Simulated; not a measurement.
According to DFT-LDA with PAW potentials, TaS2 in the trigonal phase (R3m; Pearson symbol hR6) relaxes to a = 3.282 Å, c = 34.423 Å. Ta on 3a has 6 nearest neighbours from 2.44 Å (octahedral); Ta on 3a has 6 nearest neighbours from 2.44 Å (trigonal prismatic); S on 3a has 3 nearest neighbours from 2.44 Å (trigonal pyramidal); S on 3a has 3 nearest neighbours from 2.45 Å (trigonal pyramidal). Its formation energy from the elements is -1.15 eV/atom, with no fitted shifts.

Electronic character: metallic (no gap). The magnetic state found is non-magnetic (starting moments vanished).

Bader charges are Ta +1.61 to +1.71, S -0.84 to -0.83 e.

The first step of the workflow began from a Materials Project structure, measured or hypothetical; the Crystallography Open Database copy checked does not list it. It is not the phase usual at ambient conditions (space group No. 164). The LDA relaxation kept the symmetry of its start; its stability against distortions is not shown here. The workflow began spin-polarised and lost its moments. A crystal of weakly bound layers computed without a dispersion correction: the cell and the soft elastic constants depend strongly on that. The references are the lowest solids computed at this level, not always the standard phases. Spin–orbit coupling is left out wherever it is not named.

Potentials: the later of the program's two PAW sets.
